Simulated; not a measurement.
Harmonic vibrational thermodynamics of TiAl in space group P-6m2 (No. 187; Ti on 1a, Al on 1d) at fixed volume, LDA (plane waves, PAW). The rows extrapolate the 0 K crystal and know nothing of melting or changes of phase.

```
T (K)  F_vib (meV/atom)  S (J/K per mol of atoms)  C_V (J/K per mol of atoms)
-----  ----------------  ------------------------  --------------------------
50                    …                         …                         3.5
100                38.1                       6.4                        12.2
200                25.3                      18.0                        20.3
300                   …                         …                        22.7
400                   …                         …                        23.6
600              -109.3                      43.1                        24.3
800              -206.4                      50.2                        24.6
1000             -316.3                      55.7                        24.7
```

Problem. Fill in the missing entries.

Solution. 
- 300, F_vib (meV/atom): 1.9
- 300, S (J/K per mol of atoms): 26.7
- 50, S (J/K per mol of atoms): 1.2
- 50, F_vib (meV/atom): 40.0
- 400, F_vib (meV/atom): -29.4
- 400, S (J/K per mol of atoms): 33.4

The workflow started from a Materials Project entry (that database holds measured and hypothetical structures alike); the Crystallography Open Database copy checked does not list it. With Ti and Al taken as one species the cell has the higher symmetry P6_3/mmc, so it may be an ordered model of a mixed-site phase. It is not the phase usual at ambient conditions (space group No. 123). The LDA relaxation kept the symmetry of its start; its stability against distortions is not shown here. No spin polarisation was allowed.

Potentials: the earlier of the program's two PAW sets. The files were generated under PBE; for other functionals the program regenerates the frozen cores, and for LDA and PBEsol the local potential too.
